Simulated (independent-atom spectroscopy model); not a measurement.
**La₂In₈Rh: photoelectron survey**

Material: La₂In₈Rh, density 7.919 g/cm³ (from a cell in the Crystallography Open Database). Simulated without chemical shifts from Dirac-Slater cross sections, dipole angular factors and TPP-2M paths; analyser transmission is flat. The TPP-2M gap parameter is set to 0, which shortens the paths if the solid is an insulator. Listed are full shells bound by more than 14 eV, with kinetic energy above 150 eV and area above 1 % of the strongest (a doublet is listed only if both partners pass the cuts on binding and kinetic energy, and then whole if its stronger partner passes 1 %); Auger lines and the 2s levels of N, O and F are left out, and shallow levels are bands in real solids.

Conditions: photon energy 1486.7 eV, 54.7° between source and analyser.

```
binding energy (eV)  assignment  relative intensity
               16.8    La 5p3/2                 1.1
               16.9    In 4d5/2                13.2
               17.7    In 4d3/2                 9.2
               19.3    La 5p1/2                0.57
               47.3    Rh 4p3/2                 1.4
               50.5    Rh 4p1/2                0.72
               73.5       In 4p                23.5
              102.5    La 4d5/2                 9.1
              105.3    La 4d3/2                 6.3
              122.9       In 4s                 7.0
              196.0    La 4p3/2                 6.5
              205.8    La 4p1/2                 3.1
              274.7       La 4s                 2.5
              307.2    Rh 3d5/2                 8.6
              311.9    Rh 3d3/2                 5.9
              443.9    In 3d5/2               100.0
              451.4    In 3d3/2                68.7
              496.5    Rh 3p3/2                 6.7
              521.3    Rh 3p1/2                 3.3
              628.1       Rh 3s                 2.3
              665.3    In 3p3/2                57.8
              703.2    In 3p1/2                27.5
              827.2       In 3s                17.7
              836.0    La 3d5/2                37.0
              853.0    La 3d3/2                25.2
             1128.0    La 3p3/2                11.1
             1209.0    La 3p1/2                 4.3
```

Question: How do the shares of the listed intensity compare with the atomic fractions?

Answer: In: 70.5 % of the intensity, 72.7 % of the atoms; La: 23.2 % of the intensity, 18.2 % of the atoms; Rh: 6.3 % of the intensity, 9.1 % of the atoms. Subshell cross sections and mean free paths differ from peak to peak.
